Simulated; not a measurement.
An input:

Input:
```yaml
crystal:
  lattice:
    - [4.6384885572, 0.0, 0.0]
    - [-2.3192442786, 4.0170489257, 0.0]
    - [0.0, 0.0, 26.0]
  periodic: [true, true, false]
  atoms:
    - { symbol: Ag, position: [0.3333333333, 0.6666666667, 0.5] }
    - { symbol: Ag, position: [0.6666666667, 0.3333333333, 0.5] }
    - { symbol: Pt, position: [0.0, 0.0, 0.5] }
kpoints:
  mp_grid: { grid: [18, 18, 1] }
hamiltonian:
  xc: r2scan
  dispersion: d4
  pseudopotentials: { kind: paw }
scf:
  occupations: { method: gaussian, width: 0.1 }
relax:
  f_tol: 0.002
  max_steps: 80
  cell: { stress_2d_tol: 0.01 }
output:
  eigenvalues: true
```

Problem. How many symmetry operations and irreducible k-points will the run report?

Solution. 24 operations, 37 of 324 k-points.

Problem. With a cutoff of 500 eV, how many plane waves at Γ?

Solution. 12389.

It took around 4 core-minutes (rough) on shared server cores.

Space group P6/mmm. The layer was typed in or built on a layer type; whether it exists free-standing was not checked. It is flat by the symmetry kept. The r²SCAN+D4 relaxation kept the symmetry of its start; its stability against distortions is not shown here. The run is not spin-polarised. The pairwise dispersion correction was not fitted to metals. Spin–orbit coupling is left out wherever it is not named.

Potentials: the later of the program's two PAW sets.

The program is a plane-wave DFT code.
